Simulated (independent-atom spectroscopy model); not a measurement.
Ion backscattering of ErCoC

Material: ErCoC, density 8.996 g/cm³ (from a DFT-relaxed cell). Simulated ion backscattering from a thin film (Rutherford cross sections with L'Ecuyer screening, mean atomic weights, no energy loss or resonances); ideal resolution, and atoms about as light as the ion give no peak.

Conditions: 2 MeV ⁷Li ions, scattering angle 170°.

```
energy (keV)  assignment  relative intensity  kinematic factor  cross section (b/sr)
         140           C                0.35            0.0702                0.0467
        1244          Co                15.6            0.6220                  2.08
        1693          Er               100.0            0.8465                  13.4
```

Q: How do the shares of the listed intensity compare with the atomic fractions?

A: Er: 86.2 % of the intensity, 33.3 % of the atoms; Co: 13.5 % of the intensity, 33.3 % of the atoms; C: 0.3 % of the intensity, 33.3 % of the atoms. The Rutherford cross section grows roughly as Z².
